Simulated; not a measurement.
Input file for the program:

Input:
```yaml
crystal:
  lattice:
    - [3.6453609602, 0.0, 0.0]
    - [-1.8226804801, 3.1569751975, 0.0]
    - [0.0, 0.0, 36.0]
  periodic: [true, true, false]
  atoms:
    - { symbol: F, position: [0.3333333333, 0.6666666667, 0.4293393849] }
    - { symbol: Y, position: [0.6666666667, 0.3333333333, 0.4618846682] }
    - { symbol: C, position: [0.0, 0.0, 0.5] }
    - { symbol: Y, position: [0.3333333333, 0.6666666667, 0.5381153318] }
    - { symbol: F, position: [0.6666666667, 0.3333333333, 0.5706606151] }
kpoints:
  mp_grid: { grid: [12, 12, 1] }
basis: { xc_grid: 2 }
hamiltonian:
  xc: pbe
  pseudopotentials: { kind: paw }
scf:
  occupations: { method: gaussian, width: 0.005 }
relax:
  f_tol: 0.005
  max_steps: 150
output:
  eigenvalues: true
  stress: true
  write_potential: true
  volumetric_format: []
```

Output (shortened):

```
WARN output.stress: scf.convergence.dr2_threshold = 2.5e-8 eV (the default of a walk held to its f_tol) is looser than the 5e-10 eV advised for a printed …
Relaxation: its limit of steps is 150 (relax.max_steps)
Pseudopotentials: kind: paw
Pseudopotential: F, paw, valence charge 7
Pseudopotential: Y, paw, valence charge 11
Pseudopotential: C, paw, valence charge 4
Functional definition: PBE
Crystal: 5 atoms, lattice volume = 414.299 Å³
Basis set: ecut = 420 eV, 7969 PW (Γ), exchange–correlation on 50×50×486 points (8 copies of the dense FFT grid, shifted against one another)
Bands: 25, of which v1, the nominal top of the filled ones, is band 20 counted from 1 (19 counted from 0)
Symmetry: 12 space group operations
Space group: P-3m1 (ITA 164), of the structure as read, at distance tolerance 7.5e-5 Å
k-points: 19 of 144
Initial wavefunctions: pseudopotential atomic-orbital guess
Eigensolver: davidson
Functional: x = pbe(κ = 0.804, μ = 0.2195149727645171), c = pbe(β = 0.06672455060314922)
all-band conjugate gradients solve this SCF's bands
SCF 1 converged in 7 iterations: F = -9571.387226 eV  dr2 = 4.59e-8
relax step   1: F+E_penalty+E_count = -9571.38722603 eV  Δ(F+E_penalty+E_count) = +0.000e0 eV  max|allowed force component| = 1.784e-1 eV/Å  Δτ_max = 0.0000 Å  (7 SCF iters, dr2 threshold 6.25e-7 eV, accepted)
density extrapolation: transplant  |δρ|_rms = 1.918e-2 e/Å³  SAD shift = 1.241e-1 e/Å³
Crystal: 5 atoms, lattice volume = 414.299 Å³
Initial density: handed on by an earlier stage of this run
Initial wavefunctions: those handed on with the density
SCF 2 converged in 9 iterations: F = -9571.298176 eV  dr2 = 7.78e-9
relax step   2: F+E_penalty+E_count = -9571.29817580 eV  Δ(F+E_penalty+E_count) = +8.905e-2 eV  max|allowed force component| = 1.142e0 eV/Å  Δτ_max = 0.1354 Å  (9 SCF iters, dr2 threshold 1.99e-6 eV, rejected (line search))
density extrapolation: transplant  |δρ|_rms = 1.955e-2 e/Å³  SAD shift = 8.987e-2 e/Å³
Crystal: 5 atoms, lattice volume = 414.299 Å³
SCF 3 converged in 8 iterations: F = -9571.394727 eV  dr2 = 3.86e-8
relax step   3: F+E_penalty+E_count = -9571.39472686 eV  Δ(F+E_penalty+E_count) = -7.501e-3 eV  max|allowed force component| = 1.153e-2 eV/Å  Δτ_max = 0.0398 Å  (8 SCF iters, dr2 threshold 1.00e-7 eV, accepted)
density extrapolation: transplant  |δρ|_rms = 1.923e-2 e/Å³  SAD shift = 4.126e-4 e/Å³
Crystal: 5 atoms, lattice volume = 414.299 Å³
SCF 4 converged in 4 iterations: F = -9571.394734 eV  dr2 = 8.57e-9
relax step   4: F+E_penalty+E_count = -9571.39473364 eV  Δ(F+E_penalty+E_count) = -6.785e-6 eV  max|allowed force component| = 7.372e-4 eV/Å  Δτ_max = 0.0004 Å  (4 SCF iters, accepted)
WARN: The output density's exchange-correlation potential varies sharply where the density is thin …
SCF converged after 4 iterations
Stability not checked: this state was not tested for a lower state beside it, because too few of the mixer's solves of this state at the end of the SCF gave a …
Free energy (F): -9571.394734 eV
Harris-Foulkes:  -9571.394734 eV  (|F-HF|=5.71e-10)
Internal energy: -9571.394734 eV  (E = F + TS)
E sigma→0 (E₀):  -9571.394734 eV
Fermi energy:    -3.569946 eV
--- Per-component energies (eV) ---
  E_band       = -777.222094
  E_kinetic    = 1110.081522
  E_local      = -88824.114378  (includes V_loc(G=0)·N_el)
  E_nonlocal   = 271.981020
  E_hartree    = 43786.756383
  E_xc         = -556.406540
  E_vxc        = -664.885838  (∫ρ·V_xc dr)
  E_paw        = -6149.832144  (= ΣΔE_a)
  E_vpaw       = -243.792500  (= ΣTr[D̂ρ^β])
  E_aug_tail   = 0.004116  (compensation charges beyond the density's cutoff)
  E_ewald      = 40790.135287
  E_smearing   =  0.000000  (= −TS)
  E_closure    = 0.000000  (closes the sum)
  Σ components = -9571.394734   (vs F -9571.394734, Δ=0.00e0)
--- Forces (eV/Å), atoms counted from 1 ---
  atom   1  F      0.00000000     0.00000000     0.00017866
  atom   2  Y      0.00000000     0.00000000    -0.00073718
  atom   3  C      0.00000000     0.00000000     0.00000000
  atom   4  Y      0.00000000     0.00000000     0.00073718
  atom   5  F      0.00000000     0.00000000    -0.00017866
  max |Σ_I F_I| component: 6.94e-18 eV/Å
--- 2D stress c σ (N/m, compression-positive) ---
       -3.371419       0.000000       0.000000
        0.000000      -3.371419       0.000000
        0.000000       0.000000       0.000000
  P = ½ c Tr σ = -3.3714 N/m
  The stress holds the Pulay correction. Without it, at fixed plane waves: P = -3.6167 N/m
  The stress includes an estimate of the error left by incomplete SCF convergence (largest component -0.0002 N/m; it does not cover the PAW one-centre terms).
--- Band table (eV; the first three rows and the last of 19) ---
  k-point 0: bands = ["-45.8136", "-45.7584", "-28.4214", "-28.4045", "-25.8389", "-25.6338", "-25.6338", "-25.5784", "-25.5784", "-25.4081", "-12.3875", "-10.0059", "-9.9575", "-9.9575", "-9.9082", "-9.9082", "-9.6044", "-5.5296", "-4.2039", "-4.2039", …
  k-point 1: bands = ["-45.8098", "-45.7562", "-28.4268", "-28.4150", "-25.9011", "-25.6500", "-25.6447", "-25.5822", "-25.5259", "-25.4103", "-12.3630", "-9.9814", "-9.9625", "-9.9469", "-9.9335", "-9.9017", "-9.5735", "-5.4461", "-4.4107", "-4.2319", …
  k-point 2: bands = ["-45.7992", "-45.7505", "-28.4446", "-28.4440", "-25.9994", "-25.6819", "-25.6726", "-25.5940", "-25.4531", "-25.4269", "-12.2902", "-10.0142", "-9.9660", "-9.9197", "-9.8852", "-9.8688", "-9.5469", "-5.2515", "-4.8282", "-4.2931", …
  k-point 18: bands = ["-45.7358", "-45.7358", "-28.5672", "-28.5672", "-26.0254", "-25.8631", "-25.8631", "-25.8403", "-25.3802", "-25.3802", "-11.7702", "-10.0557", "-10.0272", "-9.9014", "-9.9014", "-9.5682", "-9.5682", "-5.3387", "-5.3387", "-4.6984", …
  ° read free of the cell's end (the report's vacuum.weakly_bound_levels)
  band table: 25 of 25 bands, residual norms ≤ 1.0e-3 eV
--- Relaxed structure (4 steps of the walk, 3 accepted, 0 SCFs on fresh bases) ---
  F+E_penalty+E_count = -9571.39473364 eV   max|allowed force component| = 7.372e-4 eV/Å
  cell:  # Å, volume = 414.2993 Å³
    - [3.645360960201597, 0.0, 0.0]
    - [-1.8226804801007985, 3.156975197498617, 0.0]
    - [0.0, 0.0, 36.0]
  atoms:
    - { symbol: F, position: [0.33333333333333326, 0.6666666666666665, 0.4304569187418196] }
    - { symbol: Y, position: [0.6666666666666665, 0.33333333333333326, 0.46220180302165303] }
    - { symbol: C, position: [0.0, 0.0, 0.5] }
    - { symbol: Y, position: [0.33333333333333326, 0.6666666666666665, 0.5377981969783471] }
    - { symbol: F, position: [0.6666666666666665, 0.33333333333333326, 0.5695430812581803] }
```

Cost: about 40 core-seconds (a rough figure) on shared cores.

This run is a variant of the relaxed cell: strain +2 % along x, +2 % along y, atoms relaxed.

The layer was typed in or built on a layer type; whether it exists free-standing was not checked. The strained cell keeps its size and symmetry.

Potentials: the later of the program's two PAW sets.

The program is a plane-wave DFT code.
